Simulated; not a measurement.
Input:

TeO₂:
```
CELL_PARAMETERS angstrom
      4.43337     0.00000     0.00000
      0.00000     4.88285     0.00000
      0.00000     0.00000     8.78387
ATOMIC_POSITIONS crystal
  Te 0.38144 0.03217 0.60250
  Te 0.11856 0.96783 0.10250
  Te 0.88144 0.46783 0.39750
  Te 0.61856 0.53217 0.89750
  O  0.77460 0.14286 0.53971
  O  0.72540 0.85714 0.03971
  O  0.27460 0.35714 0.46029
  O  0.22540 0.64286 0.96029
  O  0.17102 0.75354 0.27543
  O  0.32898 0.24646 0.77543
  O  0.67102 0.74646 0.72457
  O  0.82898 0.25354 0.22457
```

This is the r²SCAN-relaxed structure.

All from DFT-r²SCAN with PAW potentials, unless another level is named. Estimate the smallest direct gap on the standard path.

3.70 eV.

What about the hole effective mass?

2.8, 3.6, 5.2 mₑ (principal values).

And the gap with spin–orbit coupling?

3.36 eV.

Space group P2_12_12_1. The first step of the workflow began from a Materials Project structure, measured or hypothetical; the Crystallography Open Database files this formula in space group No. 19, but the cells were not matched. Its standing as an ambient phase is unchecked. Symmetry was held in the r²SCAN relaxation; its stability against distortions is not shown here. Spin–orbit coupling is left out wherever it is not named.

Potentials: the later of the program's two PAW sets.
